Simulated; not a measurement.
Input and command of a calculation (plane waves; scalar-relativistic PAW potentials unless the input names others):

```yaml
crystal:
  lattice:
    - [1.2370975179, 0.714238585, 11.7409108208]
    - [-1.2370975179, 0.714238585, 11.7409108208]
    - [0.0, -1.4284771699, 11.7409108208]
  atoms:
    - { symbol: B, position: [0.439570695, 0.439570695, 0.439570695] }
    - { symbol: B, position: [0.560429305, 0.560429305, 0.560429305] }
    - { symbol: "N", position: [0.0, 0.0, 0.0] }
    - { symbol: "N", position: [0.226866142, 0.226866142, 0.226866142] }
    - { symbol: "N", position: [0.773133858, 0.773133858, 0.773133858] }
basis:
  ecutwfc: 420
kpoints:
  mp_grid: { grid: [18, 18, 18] }
hamiltonian:
  xc: pbe
scf:
  occupations: { method: gaussian, width: 0.1 }
  max_iter: 1
output:
  forces: true
  eigenvalues: true
  stress: true
```

```bash
dft run input.yaml --threads 1 --pin off --max-ram 2560MiB --backend cpu --events-out ev --progress --plain --runs-dir out
```

Abridged log:
```
Basis set: ecut = 420 eV, 1161 PW (Γ), FFT grids on a1−a3, a2−a3, a3, exchange–correlation on 36×36×160 points (8 copies of the dense FFT grid, shifted against one another)
Bands: 16, of which v1, the nominal top of the filled ones, is band 11 counted from 1 (10 counted from 0)
Symmetry: 12 space group operations
k-points: 580 of 5832
SCF iter   1: F=—  HF=-1463.336646 eV  |F-HF|=—  |Δ(HF+E_count)|=         —  Δρ=6.88e-3  dr2=3.98e-2  ethr=1.77e-3  ⟨swp⟩=4.4  Hψ=103859  notcnv=0
```

Problem. Find the fault.

Solution. The fault is too few SCF iterations (scf.max_iter: not typed → 1, the first being the value of the sound run). Setting it back cures it. The log, from which this was withheld above, says: «Error: did not converge after 1 iterations: dr2 = 3.98e-2 (threshold 1.00e-7), under the density mixer `msr1`, which `scf.mixing.algorithm: auto` chose by the deck's other keys (type `scf.mixing.algorithm: msr1` to keep it); raise `scf.max_iter`, which need not help a stalled SCF, or adjust the mixing (`scf.mixing`) or, under a smearing, its width (`scf.occupations.width` …» The run stopped without converging. A reference run on usual settings, whose relaxation ended at this geometry, converged, and the end of its own relaxation has pressure 0.01 GPa, largest force 0.000 eV/Å, no gap on the mesh.

Time: 21 s on 1 thread of Intel(R) Xeon(R) Platinum 8259CL CPU @ 2.50GHz (Skylake/Cascade Lake), with other jobs on the host, peak memory 0.7 GiB.